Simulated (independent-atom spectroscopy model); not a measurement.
Computed as the mass-weighted sum of elemental attenuation coefficients from the Elam tables.

Question: What fraction of a narrow beam of 3.2 keV photons passes 0.00073 mm of PaPd₃ (density 12.91 g/cm³)?

Answer: The formula mass is 550.2 g/mol (xraylib weights).

```
element  atoms  mass fraction  μ/ρ (cm²/g)  product
     Pa      1         0.4199        653.6    274.4
     Pd      3         0.5801         1330    771.5
```

The sum is μ/ρ = 1046 cm²/g, so μ = 13500 cm⁻¹ and the transmission is exp(−μt) = 0.373.
